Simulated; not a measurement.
MgSe (wurtzite, P6_3mc) at seven volumes, the unnamed program at the r²SCAN level (PAW), shape and atoms relaxed at each. One row is withheld.

```
V (Å³/atom)  P (GPa)  gap on the k-mesh (eV)
-----------  -------  ----------------------
23.932          5.64                    3.79
24.721          3.47                    3.65
25.509          1.61                    3.50
26.298          0.00                    3.35
27.087             ?                       ?
27.876         -2.57                    3.09
28.665         -3.59                    2.96
```

Fit the shown pressures and predict the withheld one.

P = (3/2)B₀(x^(7/2) − x^(5/2))[1 + (3/4)(B′ − 4)(x − 1)] with x = (V₀/V)^(2/3). Least squares on the six rows gives V₀ = 26.299 Å³/atom, B₀ = 49.5 GPa, B′ = 3.99. At V = 27.087, x = 0.9805 and P = -1.38 GPa. The run itself gave -1.38 GPa.

Do the same for the gap.

A parabola in y = ln(V/V₀) gives E_g = 3.36 + (-4.6)y + (0)y² eV; at y = 0.0295 that is 3.22 eV. The run gave 3.22 eV.

The first step of the workflow began from a Materials Project structure, measured or hypothetical; the Crystallography Open Database copy checked does not list it. COD files the formula under space group No. 225, so this cell is another polymorph or a model. Its standing as an ambient phase is unchecked. The r²SCAN relaxation kept the symmetry of its start; its stability against distortions is not shown here. Scalar-relativistic: spin–orbit coupling is off unless named, which matters more the heavier the elements.

Potentials: the later of the program's two PAW sets.
